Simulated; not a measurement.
The relaxed structure here is a generated cell of PtSe2: the first start was made by placing the elements on the sites of a structure type, and the end was not matched to a known phase here, so it may be hypothetical. Known forms of PtSe2 include space group No. 164.

One stationary structure of PtSe2. Computed with PBE (plane waves to 420 eV, PAW, scalar-relativistic).

```cif
data_Pt2Se4
_chemical_formula_sum 'Pt2 Se4'
_space_group_name_H-M_alt 'P 1'
_space_group_IT_number 1
_cell_length_a 5.78511
_cell_length_b 5.78511
_cell_length_c 4.02149
_cell_angle_alpha 90.000
_cell_angle_beta 90.000
_cell_angle_gamma 90.000
loop_
_space_group_symop_operation_xyz
  'x, y, z'
loop_
_atom_site_label
_atom_site_type_symbol
_atom_site_fract_x
_atom_site_fract_y
_atom_site_fract_z
_atom_site_occupancy
Pt1 Pt 0.00000 0.00000 0.00000 1
Pt2 Pt 0.50000 0.50000 0.50000 1
Se1 Se 0.31024 0.31024 0.00000 1
Se2 Se 0.81024 0.18976 0.50000 1
Se3 Se 0.18976 0.81024 0.50000 1
Se4 Se 0.68976 0.68976 0.00000 1
```

Problem. Determine the symmetry and give the standard cell with its independent sites.

Solution. Space group P4₂/mnm (No. 136); a = 5.7851 Å, b = 5.7851 Å, c = 4.0215 Å, α = 90.00°, β = 90.00°, γ = 90.00°

```tsv
atom	site	symmetry	x	y	z
Pt	2a	m.mm	0.0000	0.0000	0.0000
Se	4f	m.2m	0.3102	0.3102	0.0000
```

This is the rutile type.

Problem. Give the shortest distances between elements (the closest pairs, up to four, under 3.6 Å).

Solution. Pt–Se 2.54 Å; Se–Se 3.11 Å.

The volume per atom is 22.43 Å³ and the band gap is zero (metallic). The density of states at the Fermi level is about 1.3 states/eV/atom (0.05 eV Fermi–Dirac broadening, 8×8×12 k-mesh).

No spin polarisation in the result. A magnetic state may lie lower.

The run could not lower the symmetry of its start; a shaken copy of this end point relaxes with PBE to P2/m (No. 10) at a tolerance of 0.01 Å, Pnnm (No. 58) at 0.1 Å, 0.15 eV/atom lower.
